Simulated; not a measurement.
**Notes on a calculation: AcSe (antiNiAs structure)**

Computed with an electronic-structure code (plane waves, PAW, 600 eV cutoff): LDA, scalar-relativistic, no spin polarisation, 8×8×4 k-mesh, Gaussian smearing of 0.05 eV; PAW files: the program's generated set soft_2.

This is a trial structure made by placing the elements on a prototype's sites, so it needn't be the stable form.

The start:

```
Ac Se
1.0
     4.99132    0.00000    0.00000
    -2.49566    4.32261    0.00000
     0.00000    0.00000    6.95668
Ac Se
2 2
Direct
  0.33333 0.66667 0.25000
  0.66667 0.33333 0.75000
  0.00000 0.00000 0.00000
  0.00000 0.00000 0.50000
```

The first steps of the search for zero pressure:

```csv
run,level,k-mesh,kind,V (Å³/atom),P (GPa),gap on the mesh (eV)
1,LDA,4×4×4,fixed cell,37.52,-9.1,metal
```

(1) At which volume does LDA reach zero pressure?

Answer:

(1) About 29.9 Å³/atom, about 20 % under the start.

The steps that followed:

```csv
run,level,k-mesh,kind,V (Å³/atom),P (GPa),E − E(final) (meV/atom),gap on the mesh (eV)
2,LDA,4×4×4,"shape and atoms relaxed, volume fixed",37.52,-9.7,–,metal
3,LDA,4×4×4,"shape and atoms relaxed, volume fixed",35.65,-8.4,–,metal
4,LDA,4×4×4,"shape and atoms relaxed, volume fixed",33.86,-6.6,–,metal
5,LDA,4×4×4,"shape and atoms relaxed, volume fixed",32.17,-4.3,–,metal
6,LDA,4×4×4,"shape and atoms relaxed, volume fixed",30.56,-1.2,–,metal
7,LDA,4×4×4,"shape and atoms relaxed, volume fixed",30.02,0.0,–,metal
8,LDA,8×8×4,"shape and atoms relaxed, volume fixed",30.02,-0.4,0.2,metal
9,LDA,8×8×4,"shape and atoms relaxed, volume fixed",29.90,-0.1,0.0,metal
```

The cell is relaxed to zero pressure at this level.

The final structure (symmetry read at 0.01 Å). Symmetry: P6_3/mmc, No. 194, hexagonal system. Conventional cell: a = 4.296 Å, b = 4.296 Å, c = 7.483 Å, α = 90.00°, β = 90.00°, γ = 120.00°. Ac (site symmetry -6m2) has 6 Se at 3.11 Å as nearest neighbours. Se (site symmetry -3m) is surrounded by 6 Ac at 3.11 Å. (Shells end 15 % past the nearest neighbour.)

- At the final geometry the gap, band path included, is zero (metallic).
- Against the elements' standard states, run alike and uncorrected, the formation energy is -1.89 eV/atom.
- The runs in the table took roughly 8 core-minutes.

**Reading the result.**

A formal count (Ac³⁺, Se²⁻) leaves 1 electron a formula unit beyond the anions' closed shells. It goes into the bands above the anion p states, which fits the metal found.

For elements this heavy, spin–orbit coupling would shift levels and gaps; it isn't included here.
